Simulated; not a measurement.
**Which starts lead to the lowest Hf₄H₃ cell?**

These are results of DFT PBE, scalar-relativistic, plane waves, PAW, not measurements. The screen uses 420 eV, coarse Γ-centred meshes (up to 0.6 Å⁻¹ on the start cell), Gaussian smearing of 0.2 eV, tolerances of 0.08 eV/Å and 0.8 GPa and 16 steps at most, with the symmetry of each start kept. No spin polarisation. Energies are free energies per atom, good to about 0.1 eV/atom between metallic cells, end volumes are rough, and groups of ends are read at 0.1 Å.

The candidates are structure types from databases with the species swapped and random cells on Wyckoff sites, with guessed sizes.

| # | made from | sites | V start (Å³/atom) |
| --- | --- | --- | --- |
| 1 | random sites (P6/mmm) | Hf 2e, 2c; H 3f | 17.7 |
| 2 | Nb3S4 cell (P-3m1) | Hf 2d, 2d; H 2c, 1b | 12.7 |
| 3 | random sites (F-43m) | Hf 16e; H 4d, 4a, 4b | 17.3 |
| 4 | random sites (P6mm) | Hf 1a, 3c; H 3c | 16.7 |
| 5 | random sites (P6mm) | Hf 1a, 1a, 2b; H 3c | 16.9 |
| 6 | random sites (Pm-3m) | Hf 3d, 1a; H 3c | 17.8 |
| 7 | random sites (I4/mmm) | Hf 8h; H 2a, 4c | 15.6 |
| 8 | random sites (Pmmm) | Hf 4v; H 2i, 1h | 14.6 |
| 9 | random sites (I422) | Hf 8j; H 4e, 2b | 17.0 |
| 10 | Ge3As4 cell (P-43m) | Hf 4e; H 3d | 15.5 |
| 11 | Zr3S4 cell (Cmmm) | Hf 4h, 4i; H 4f, 2a | 13.8 |
| 12 | random sites (P-6m2) | Hf 1a, 1c, 2h; H 1f, 1b, 1d | 16.3 |
| 13 | Ti4H3 cell (P-42m) | Hf 4n; H 1a, 1c, 1d | 14.1 |
| 14 | random sites (P4/mmm) | Hf 4j; H 1b, 2h | 16.4 |
| 15 | H3Pd4 cell (R-3m) | Hf 6c, 6c; H 6c, 3b | 11.9 |
| 16 | random sites (P-62m) | Hf 1a, 3g; H 3f | 17.4 |
| 17 | Hf4N3 cell (I4/mmm) | Hf 4e, 4c; H 4d, 2b | 12.2 |
| 18 | random sites (P4/mmm) | Hf 4o; H 2f, 1d | 15.3 |
| 19 | Al4C3 cell (R-3m) | Hf 6c, 6c; H 6c, 3a | 11.8 |
| 20 | random sites (P-6m2) | Hf 1d, 2h, 1f; H 2g, 1a | 17.9 |
| 21 | random sites (P4mm) | Hf 4d; H 1b, 2c | 17.2 |
| 22 | random sites (Cmmm) | Hf 8n; H 4j, 2b | 17.6 |
| 23 | Hf4Al3 cell (P6/mmm) | Hf 2e, 2d; H 3f | 15.4 |
| 24 | random sites (P6/mmm) | Hf 2c, 1b, 1a; H 3g | 14.4 |
| 25 | random sites (P6/mmm) | Hf 4h; H 2c, 1a | 16.3 |
| 26 | random sites (P6/mmm) | Hf 3f, 1b; H 2e, 1a | 17.7 |

Task: What does the screen give?

Result: The lowest end has space group P-42m (No. 111) and 14.2 Å³/atom; only candidate 13 reaches it. The lowest start before relaxing, candidate 13, is that one. 1 other end lies within 0.1 eV/atom of it, so the top isn't resolved yet.

```tsv
#	E start (eV/atom)	E end (eV/atom)	end group	V end (Å³/atom)	finished	same end as
13	0.00	0.00	P-42m	14.2	yes	-
10	0.14	0.04	P-43m	14.3	yes	-
11	0.12	0.11	Cmmm	13.3	yes	-
19	0.53	0.11	R-3m	13.8	yes	-
15	0.24	0.11	R-3m	13.3	yes	-
17	0.18	0.12	I4/mmm	13.3	yes	-
2	0.40	0.26	P-3m1	13.6	yes	-
16	2.37	0.36	P-62m	15.5	stopped early	-
9	0.98	0.45	I422	14.0	yes	-
5	0.80	0.57	P6mm	18.4	yes	-
7	1.21	0.60	I4/mmm	15.3	yes	-
21	1.18	0.62	P4/mmm	15.4	yes	-
4	3.01	0.71	P6mm	15.6	stopped early	-
22	1.82	0.75	Cmmm	15.7	yes	-
8	1.86	0.83	P4/mmm	15.7	yes	-
14	1.78	0.89	P4/mmm	14.6	yes	-
18	5.63	0.95	P4/mmm	21.7	yes	-
24	1.09	1.04	P6/mmm	15.8	yes	-
23	1.11	1.08	P6/mmm	16.3	yes	-
6	1.28	1.25	Pm-3m	19.4	yes	-
1	1.73	1.47	P6/mmm	22.3	yes	-
3	1.96	1.53	F-43m	23.3	yes	-
25	2.48	1.53	P6/mmm	20.1	yes	-
26	2.33	1.63	P6/mmm	19.7	yes	-
20	3.67	1.78	P-6m2	18.1	yes	-
12	2.21	1.87	P-6m2	20.1	yes	-
```

Energies count from the lowest end; groups are read at 0.1 Å. Cells stopped early, at the step cap or the time limit, are upper bounds. Ends are matched loosely, so a merged end can be a slightly distorted copy, and ends listed apart can be strained forms of one structure.

These runs have no spin–orbit coupling, which can matter for Hf. With hydrogen, zero-point motion can shift such differences by 10 meV/atom or more. The runs shown took about 36 CPU minutes on AMD EPYC 7R43 64-Core Processor (Zen 3), a shared host. Some types were kept out of the candidates beforehand, so the set may lack a known form.
